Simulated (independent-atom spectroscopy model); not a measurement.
Microprobe k-ratios of Sr₄P₂O

Material: Sr₄P₂O, density 3.838 g/cm³ (from a DFT-relaxed cell). Simulated microprobe data: single-scattering Monte Carlo (8000 tracks, Dirac elastic cross sections, Joy-Luo stopping), k-ratios against notional pure-element standards, absorption on the way out, no fluorescence or Coster-Kronig feeding. H to Be give no line. Absorption of lines under 1 keV comes from tables that are poor there, so their k-ratios are uncertain by tens of per cent; lines near an edge of the matrix are ill-defined too.

Beam 20 keV at normal incidence, take-off angle 40°.

```
 line  mass share (%)  k-ratio  k / mass fraction  escaping fraction  mean depth (nm)
Sr Lα            81.8    0.807               0.99               0.72              750
 P Kα            14.5   0.0673               0.47               0.36              750
 O Kα             3.7  0.00694               0.19               0.08              810
```

Run: 1.1 s of CPU time on 1 thread of Intel(R) Xeon(R) Processor @ 2.60GHz (shared host), peak memory 0.87 GiB. The time includes the standards where they had not yet been cached.
